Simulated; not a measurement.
# How far is this GaAs from the hull?

Method: DFT PBE, scalar-relativistic, plane waves, PAW. Settings: cutoff 420 eV, Γ-centred meshes spaced at most about 0.3 Å⁻¹, and about 0.25 Å⁻¹ or finer for metals (2π included), Gaussian smearing. No spin polarisation.

Formation energies are uncorrected and refer to the elements' standard structures at the same level.

Temperature and zero-point effects are left out. The reference form of As is held partly by dispersion forces, which this level lacks.

The competitors are the elements and 2 reference phases of this chemical system (from databases or known types: Ga3As, GaAs), relaxed at the same level; other known phases may be missing.

The candidate was reached from: TePb type (Pnma).

```cif
data_structure
_symmetry_space_group_name_H-M 'Pnma'
_symmetry_Int_Tables_number 62
_cell_length_a 7.1034
_cell_length_b 3.7394
_cell_length_c 6.7035
_cell_angle_alpha 90.000
_cell_angle_beta 90.000
_cell_angle_gamma 90.000
_cell_volume 178.06
loop_
_atom_site_label
_atom_site_type_symbol
_atom_site_symmetry_multiplicity
_atom_site_Wyckoff_symbol
_atom_site_fract_x
_atom_site_fract_y
_atom_site_fract_z
_atom_site_occupancy
Ga1 Ga 4 c 0.16174 0.75000 0.65416 1
As1 As 4 c 0.11793 0.75000 0.28220 1
```

Problem. Where does it stand against these competitors?

Solution. Not the lowest form: another structure of the same formula lies lower. Its formation energy is -0.035 eV/atom. The lowest competing phase at this composition is this:

```
phase      space group  source  share of atoms  ΔE_f (eV/atom)
 GaAs  F-43m (No. 216)     COD          1.0000          -0.352
```

The candidate lies 0.32 eV/atom above this phase. The candidate matches no cell in the subsets of the Crystallography Open Database and the Materials Project at hand. A phase this far over the hull is unlikely to be made.
